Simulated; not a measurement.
The relaxed structure here is a generated cell of HfGe: the first start was made by placing the elements on the sites of a structure type, and the end was not matched to a known phase here, so it may be hypothetical.

One stationary structure of HfGe. Space group Pm-3m (No. 221), CsCl type. Level of theory: r2SCAN (plane waves to 500 eV, PAW, scalar-relativistic).

```cif
data_GeHf
_chemical_formula_sum 'Ge1 Hf1'
_space_group_name_H-M_alt 'Pm-3m'
_space_group_IT_number 221
_space_group_name_Hall '-P 4 2 3'
_cell_length_a 3.33263
_cell_length_b 3.33263
_cell_length_c 3.33263
_cell_angle_alpha 90.000
_cell_angle_beta 90.000
_cell_angle_gamma 90.000
loop_
_atom_site_label
_atom_site_type_symbol
_atom_site_symmetry_multiplicity
_atom_site_Wyckoff_symbol
_atom_site_fract_x
_atom_site_fract_y
_atom_site_fract_z
_atom_site_occupancy
Ge1 Ge 1 a 0.00000 0.00000 0.00000 1
Hf1 Hf 1 b 0.50000 0.50000 0.50000 1
```

| Item | Result |
|---|---|
| Volume per atom | 18.51 Å³ |
| Band gap | zero (metallic) |
| Density of states at the Fermi level | about 1.3 states/eV/atom (0.05 eV Fermi–Dirac broadening, 14×14×14 k-mesh) |
| Shortest distances | Ge–Hf 2.89 Å; Hf–Hf 3.33 Å; Ge–Ge 3.33 Å |
| k-mesh | 14×14×14 |

Band energies at high-symmetry points (eV from the Fermi level; labels of this space group; no spin-orbit coupling), from −5 eV up to 1.5 eV:

```tsv
point	energies
Γ	-1.65 -1.65
X	-0.65 -0.45 -0.45
M	-3.36 -3.36 -1.92
R	-4.71 -4.71 -4.71
```

No spin polarisation in the result. A magnetic state may lie lower.

The run could not lose the symmetry of its start, so the end can be a saddle point.
